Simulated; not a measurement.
Input file for the program:

Input:
```yaml
crystal:
  lattice:
    - [3.9429105022, 0.0, 0.0]
    - [0.0, 3.9429105022, 0.0]
    - [0.0, 0.0, 9.0843179904]
  atoms:
    - { symbol: La, position: [0.0, 0.0, 0.0] }
    - { symbol: Bi, position: [0.5, 0.5, 0.2847075815] }
    - { symbol: Bi, position: [0.5, 0.5, 0.7152924185] }
    - { symbol: Cl, position: [0.0, 0.0, 0.5] }
    - { symbol: O, position: [0.0, 0.5, 0.1671386745] }
    - { symbol: O, position: [0.0, 0.5, 0.8328613255] }
    - { symbol: O, position: [0.5, 0.0, 0.1671386745] }
    - { symbol: O, position: [0.5, 0.0, 0.8328613255] }
kpoints:
  mp_grid: { grid: [7, 7, 3] }
hamiltonian:
  xc: r2scan
  dispersion: d4
  pseudopotentials: { kind: paw }
scf:
  occupations: { method: gaussian, width: 0.01 }
relax:
  f_tol: 0.01
  max_steps: 60
  cell: { stress_tol: 0.015 }
output: { eigenvalues: true }
```

Output (shortened):

```
Pseudopotential: La, paw, valence charge 11
Pseudopotential: Bi, paw, valence charge 15
Pseudopotential: Cl, paw, valence charge 7
Pseudopotential: O, paw, valence charge 6
Functional definition: r2SCAN
Crystal: 8 atoms, lattice volume = 141.230 Å³
Basis set: ecut = 500 eV, 3505 PW (Γ), exchange–correlation on 120×120×288 points (64 copies of the dense FFT grid, shifted against one another)
Bands: 44, of which v1, the nominal top of the filled ones, is band 36 counted from 1 (35 counted from 0)
Symmetry: 16 space group operations
Space group: P4/mmm (ITA 123), of the structure as read, at distance tolerance 5.2e-5 Å
k-points: 20 of 147
SCF iter   1: F=—  HF=-34452.337326 eV  |F-HF|=—  |Δ(HF+E_count)|=         —  Δρ=9.07e-3  dr2=1.32e-1  dr2_τ=2.60e-1  ethr=1.77e-3  ⟨swp⟩=6.4  Hψ=3793  notcnv=0
preconditioner: auto → Resta (q_TF=auto, 2.439 Å⁻¹)
SCF iter   2: F=—  HF=-34452.498063 eV  |F-HF|=—  |Δ(HF+E_count)|=   1.61e-1  Δρ=4.71e-3  dr2=1.54e-2  dr2_τ=3.89e-3  ethr=1.83e-4  ⟨swp⟩=3.1  Hψ=1934  notcnv=0  defer=61
SCF iter   3: F=—  HF=-34452.497630 eV  |F-HF|=—  |Δ(HF+E_count)|=   4.33e-4  Δρ=1.79e-3  dr2=3.30e-3  dr2_τ=2.92e-4  ethr=2.13e-5  ⟨swp⟩=3.9  Hψ=1551  notcnv=0  defer=61
SCF iter   4: F=—  HF=-34452.497663 eV  |F-HF|=—  |Δ(HF+E_count)|=   3.30e-5  Δρ=4.51e-4  dr2=1.96e-4  dr2_τ=2.38e-5  ethr=4.58e-6  ⟨swp⟩=3.4  Hψ=1547  notcnv=0  defer=61
SCF iter   5: F=—  HF=-34452.497673 eV  |F-HF|=—  |Δ(HF+E_count)|=   1.03e-5  Δρ=1.03e-4  dr2=1.46e-5  dr2_τ=8.90e-7  ethr=2.72e-7  ⟨swp⟩=2.0  Hψ=1515  notcnv=0  defer=61
SCF iter   6: F=—  HF=-34452.497671 eV  |F-HF|=—  |Δ(HF+E_count)|=   2.17e-6  Δρ=1.62e-5  dr2=3.31e-7  dr2_τ=3.91e-8  ethr=2.02e-8  ⟨swp⟩=2.0  Hψ=1507  notcnv=0  defer=61
SCF iter   7: F=-34452.497671 eV  HF=-34452.497671 eV  |F-HF|=1.13e-8  |Δ(HF+E_count)|=   2.82e-7  Δρ=5.15e-6  dr2=4.21e-8  dr2_τ=3.04e-9  ethr=1.39e-10  ⟨swp⟩=11.8  Hψ=4880  notcnv=0
SCF 1 converged in 7 iterations: F = -34452.497671 eV  dr2 = 4.21e-8
relax step   1: F+E_penalty+E_count = -34452.49767130 eV  Δ(F+E_penalty+E_count) = +0.000e0 eV  max|allowed force component| = 4.796e-4 eV/Å  Δτ_max = 0.0000 Å  P = +0.006 GPa  Ω = 141.230 Å³  (7 SCF iters, dr2 threshold 1.00e-7 eV, accepted)
Crystal: 8 atoms, lattice volume = 141.230 Å³
iter 1 solved again at ethr=2.29e-8 eV; its pass at ethr=3.10e-3 eV (dr2=1.65e-5 eV) is discarded
SCF iter   1: F=—  HF=-34452.497646 eV  |F-HF|=—  |Δ(HF+E_count)|=         —  Δρ=5.18e-6  dr2=4.24e-8  dr2_τ=3.16e-9  ethr=2.29e-8  ⟨swp⟩=4.0  Hψ=7249  notcnv=0
preconditioner: auto → Resta (q_TF=auto, 2.439 Å⁻¹)
SCF iter   2: F=—  HF=-34452.497671 eV  |F-HF|=—  |Δ(HF+E_count)|=   2.49e-5  Δρ=2.91e-6  dr2=8.35e-9  dr2_τ=1.40e-9  ethr=5.89e-11  ⟨swp⟩=2.0  Hψ=1478  notcnv=0
SCF iter   3: F=—  HF=-34452.497671 eV  |F-HF|=—  |Δ(HF+E_count)|=   2.68e-9  Δρ=1.33e-6  dr2=2.47e-9  dr2_τ=1.39e-10  ethr=1.16e-11  ⟨swp⟩=2.3  Hψ=1483  notcnv=0
SCF iter   4: F=—  HF=-34452.497671 eV  |F-HF|=—  |Δ(HF+E_count)|=   1.96e-9  Δρ=3.20e-7  dr2=1.84e-10  dr2_τ=1.78e-11  ethr=3.43e-12  ⟨swp⟩=2.0  Hψ=1376  notcnv=0
SCF iter   5: F=-34452.497671 eV  HF=-34452.497671 eV  |F-HF|=2.91e-11  |Δ(HF+E_count)|=  8.73e-11  Δρ=6.97e-8  dr2=5.70e-12  dr2_τ=3.16e-13  ethr=1.00e-12  ⟨swp⟩=5.8  Hψ=4966  notcnv=0
SCF 2 converged in 5 iterations: F = -34452.497671 eV  dr2 = 5.70e-12
relax step   2: F+E_penalty+E_count = -34452.49767132 eV  Δ(F+E_penalty+E_count) = -1.776e-8 eV  max|allowed force component| = 4.400e-4 eV/Å  Δτ_max = 0.0000 Å  P = +0.006 GPa  Ω = 141.230 Å³  stress off target by 8.48e-3 GPa  SCF on the basis re-selected at …
basis re-selected at this cell: Δ(F+E_penalty+E_count) = -1.776e-8 eV, ΔP = +0.000 GPa vs the last step
the relaxation is at rest under the 16 symmetry operations that the run kept from its start: a minimum is not shown …
SCF converged after 5 iterations
Stability not checked: this state was not tested for a lower state beside it, because too few of the mixer's solves of this state at the end of the SCF gave a …
Free energy (F): -34452.497671 eV
Harris-Foulkes:  -34452.497671 eV  (|F-HF|=2.91e-11)
Internal energy: -34452.497671 eV  (E = F + TS)
E sigma→0 (E₀):  -34452.497671 eV
Fermi energy:    9.070045 eV
--- Per-component energies (eV) ---
  E_band       = -259.315963
  E_kinetic    = 1661.043116
  E_local      = -5297.112184  (includes V_loc(G=0)·N_el)
  E_nonlocal   = 1445.903626
  E_hartree    = 1851.615757
  E_xc         = -814.661900
  E_vxc        = -1033.756387  (∫ρ·V_xc dr)
  E_paw        = -28124.160870  (= ΣΔE_a)
  E_vpaw       = -801.979291  (= ΣTr[D̂ρ^β])
  E_aug_tail   = 0.003829  (compensation charges beyond the density's cutoff)
  E_vtau       = 63.349812  (kinetic-family band-sum trace: ∫τ·v_τ [+ j·A + Jᵃ·Aᵃ] dr)
  E_ewald      = -5175.834405
  E_disp       = -0.850076  (pairwise vdW)
  E_core_change = 1.555436  (= ΣΔE_core)
  E_smearing   =  0.000000  (= −TS)
  E_closure    =  0.000000  (closes the sum)
  Σ components = -34452.497671   (vs F -34452.497671, Δ=0.00e0)
  [band-id]    e_kinetic+e_local+e_nonlocal+2·e_hartree+e_vxc+e_vpaw+e_augmentation_tail+e_vtau = -259.315965   (vs E_band -259.315963, Δ=-2.42e-6)
--- Forces (eV/Å), atoms counted from 1 ---
  atom   1  La     0.00000000     0.00000000     0.00000000
  atom   2  Bi     0.00000000     0.00000000    -0.00010612
  atom   3  Bi     0.00000000     0.00000000     0.00010612
  atom   4  Cl     0.00000000     0.00000000     0.00000000
  atom   5  O      0.00000000     0.00000000    -0.00044004
  atom   6  O      0.00000000     0.00000000     0.00044004
  atom   7  O      0.00000000     0.00000000    -0.00044004
  atom   8  O      0.00000000     0.00000000     0.00044004
  max |Σ_I F_I| component: 6.94e-17 eV/Å
--- Stress (GPa, compression-positive) ---
        0.008482       0.000000       0.000000
        0.000000       0.008482       0.000000
        0.000000       0.000000       0.000977
  P = ⅓ Tr σ = 0.0060 GPa (0.060 kbar)
--- Band table (eV; the first three rows and the last of 20) ---
  k-point 0: bands = ["-22.1199", "-14.3832", "-14.3799", "-14.2341", "-14.2127", "-14.2018", "-14.2018", "-14.1953", "-14.1953", "-14.0966", "-14.0961", "-10.7892", "-10.1817", "-8.4211", "-8.2462", "-5.9326", "-5.4142", "-5.4142", "-4.5058", "0.2133", …
  k-point 1: bands = ["-22.1199", "-14.3827", "-14.3804", "-14.2342", "-14.2125", "-14.2013", "-14.2013", "-14.1958", "-14.1958", "-14.0966", "-14.0961", "-10.7958", "-10.1723", "-8.4211", "-8.2463", "-5.9520", "-5.4142", "-5.4142", "-4.4832", "0.1685", …
  k-point 2: bands = ["-22.1062", "-14.3719", "-14.3679", "-14.2385", "-14.2254", "-14.2041", "-14.2013", "-14.1949", "-14.1919", "-14.0994", "-14.0988", "-10.6594", "-10.1538", "-8.5893", "-8.3411", "-5.9030", "-5.4006", "-5.2615", "-4.5736", "0.0103", …
  k-point 19: bands = ["-21.9804", "-14.3244", "-14.3190", "-14.3161", "-14.3121", "-14.1909", "-14.1685", "-14.1272", "-14.1254", "-14.1247", "-14.1245", "-9.8050", "-9.7278", "-9.2067", "-9.0484", "-5.6233", "-5.4748", "-4.7820", "-4.7394", "-1.8879", …
--- Relaxed structure (1 steps of the walk, 1 accepted, 1 SCFs on fresh bases) ---
  F+E_penalty+E_count = -34452.49767132 eV   max|allowed force component| = 4.400e-4 eV/Å   (the final SCF, on the basis selected at the relaxed cell)
  cell:  # Å, volume = 141.2297 Å³
    - [3.9429105022, 0.0, 0.0]
    - [0.0, 3.9429105022, 0.0]
    - [0.0, 0.0, 9.0843179904]
  atoms:
    - { symbol: La, position: [0.0, 0.0, 0.0] }
    - { symbol: Bi, position: [0.49999999999999994, 0.49999999999999994, 0.2847075815] }
    - { symbol: Bi, position: [0.49999999999999994, 0.49999999999999994, 0.7152924184999999] }
    - { symbol: Cl, position: [0.0, 0.0, 0.5] }
    - { symbol: O, position: [0.0, 0.49999999999999994, 0.1671386745] }
    - { symbol: O, position: [0.0, 0.49999999999999994, 0.8328613255] }
    - { symbol: O, position: [0.49999999999999994, 0.0, 0.1671386745] }
    - { symbol: O, position: [0.49999999999999994, 0.0, 0.8328613255] }
```

Cost: very roughly 50 core-seconds on shared cores.

The workflow started from a Materials Project entry (that database holds measured and hypothetical structures alike); the Crystallography Open Database copy checked does not list it. Its standing as an ambient phase is unchecked. The r²SCAN+D4 relaxation kept the symmetry of its start; its stability against distortions is not shown here. Spin–orbit coupling is left out wherever it is not named.

Potentials: the later of the program's two PAW sets.

The program is a plane-wave DFT code.
